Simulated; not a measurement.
CaZrN₂ (R-3m) from a database structure (r2SCAN geometry), in the program:

```
Ca Zr N
1.0
     1.65507    0.95555    5.59631
    -1.65507    0.95555    5.59631
     0.00000   -1.91111    5.59631
Ca Zr N
1 1 2
Direct
  0.00000 0.00000 0.00000
  0.50000 0.50000 0.50000
  0.23827 0.23827 0.23827
  0.76173 0.76173 0.76173
```

G0W0@r2SCAN with 199 empty bands, a screening cutoff of 140 eV and a 4×4×4 mesh (PAW, contour deformation) gives 1.172 eV over the mesh points, from an r2SCAN gap of 0.803 eV; it sums over 215 bands with 209 plane waves in the screening and a wave cutoff of 500 eV. G0W0 here is at a finite number of bands, screening cutoff and k mesh, not at the basis limit. No spin polarisation and no zero-point or thermal motion.

(1) Estimate the gap with starting point HSE06, with them a wave cutoff of 420 eV.

(2) Estimate the gap with starting point LDA, with them a wave cutoff of 420 eV.

(3) Estimate the gap with potentials of the kind norm-conserving, with them a wave cutoff of 1260 eV.

(4) Estimate the gap with empty bands 366, screening cutoff 210 eV.

Results:

(1) 1.459 eV (+0.287 eV), from a Kohn-Sham gap of 1.399 eV.

(2) 1.070 eV (-0.102 eV), from a Kohn-Sham gap of 0.338 eV.

(3) 1.137 eV (-0.035 eV), from a Kohn-Sham gap of 0.803 eV.

(4) 1.277 eV (+0.105 eV), from a Kohn-Sham gap of 0.803 eV.

Time and hardware: 5 timed runs behind this (inputs of 4 atoms) took 67 s to 3.8 min of wall time each (median 2.4 min), on 2 threads of Arm Neoverse V2. Launch command: `dft run input.yaml --threads 2 --pin off --max-ram 3686MiB --backend cpu --events-out ev --progress --plain --runs-dir out`. The hosts were shared, so the times are rough. The program was a development build.
